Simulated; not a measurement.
An input:

Input:
```yaml
crystal:
  lattice:
    - [2.2223060493, -3.7424184, 0.0]
    - [2.2223060493, 3.7424184, 0.0]
    - [0.0, 0.0, 4.4183724975]
  atoms:
    - { symbol: Ga, position: [0.6556311017, 0.3443688983, 0.414138814] }
    - { symbol: Ga, position: [0.3443688983, 0.6556311017, 0.585861186] }
    - { symbol: Ga, position: [0.8443688983, 0.1556311017, 0.914138814] }
    - { symbol: Ga, position: [0.1556311017, 0.8443688983, 0.085861186] }
kpoints:
  mp_grid: { grid: [11, 11, 9] }
basis: { xc_grid: 2 }
hamiltonian:
  xc: lda
  pseudopotentials: { kind: paw }
scf:
  occupations: { method: gaussian, width: 0.1 }
relax:
  f_tol: 0.01
  max_steps: 60
  cell: { stress_tol: 0.015 }
output: { eigenvalues: true }
```

Problem. How many symmetry operations and irreducible k-points will the run report?

Solution. 8 operations, 180 of 1089 k-points.

Problem. With a cutoff of 420 eV, how many plane waves at Γ?

Solution. 1473.

It took roughly 2.3 core-minutes on shared server cores.

Space group Cmce (α-Ga). The cell was relaxed with LDA under the symmetry of its start.

Potentials: the later of the program's two PAW sets.

The program is a plane-wave DFT code.
